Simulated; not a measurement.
Question: AuI in space group P4_2/ncm (No. 138; Au on 4c, I on 4e) is relaxed with r²SCAN in a plane-wave PAW code. What lattice parameters of the conventional cell result?

Answer: a = 4.382 Å, c = 14.409 Å.

Question: Give the free coordinates with the occupied sites.

Answer: In one choice of origin and axes:

```tsv
atom	site	symmetry	x	y	z
Au	4c	..2/m	0.2500	0.2500	0.2500
I	4e	2.mm	0.0000	0.5000	0.1032
```

Question: Is it a metal or does it have a gap at this level?

Answer: A gap of 1.94 eV, indirect.

The first step of the workflow began from a Materials Project structure, measured or hypothetical; the Crystallography Open Database files this formula in space group No. 138, but the cells were not matched. Whether it is the stable phase at ambient conditions was not checked. Symmetry was held in the r²SCAN relaxation; its stability against distortions is not shown here. A crystal of weakly bound layers computed without a dispersion correction: the cell and the soft elastic constants depend strongly on that. Spin–orbit coupling is left out wherever it is not named.

Potentials: the later of the program's two PAW sets.
